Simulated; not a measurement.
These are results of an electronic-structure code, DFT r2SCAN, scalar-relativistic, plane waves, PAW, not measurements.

Cutoff 500 eV; k points 8×8×8 on the computed 6-atom cell (Γ-centred); Gaussian smearing, width 0.10 eV; no spin polarisation.

Structure with the computed forces (eV/Å) in the last three columns:

```xyz
6
Lattice="0.0000 3.8151 3.8151 3.8151 0.0000 3.8151 3.8151 3.8151 0.0000" Properties=species:S:1:pos:R:3:forces:R:3 pbc="T T T" pressure_GPa=-2.58
Zr    0.0000    0.0000    0.0000    0.0000    0.0000    0.0000
Hf    5.7226    5.7226    5.7226    0.0000    0.0000    0.0000
Mo    2.9041    2.9041    2.9041   -1.4770   -1.4770   -1.4770
Mo    2.9041    4.7261    4.7261   -1.4770    1.4770    1.4770
Mo    4.7261    4.7261    2.9041    1.4770    1.4770   -1.4770
Mo    4.7261    2.9041    4.7261    1.4770   -1.4770    1.4770
```

Stress tensor (GPa, compression positive):

```
-2.58  0.00  0.00
 0.00 -2.58  0.00
 0.00  0.00 -2.58
```

Spin–orbit coupling is left out, which can shift energies with elements as heavy as these.

Time and hardware: the r2SCAN single point behind this (6 atoms in its input) took 39 s of wall time on one thread (processor not recorded). The program was a development build.
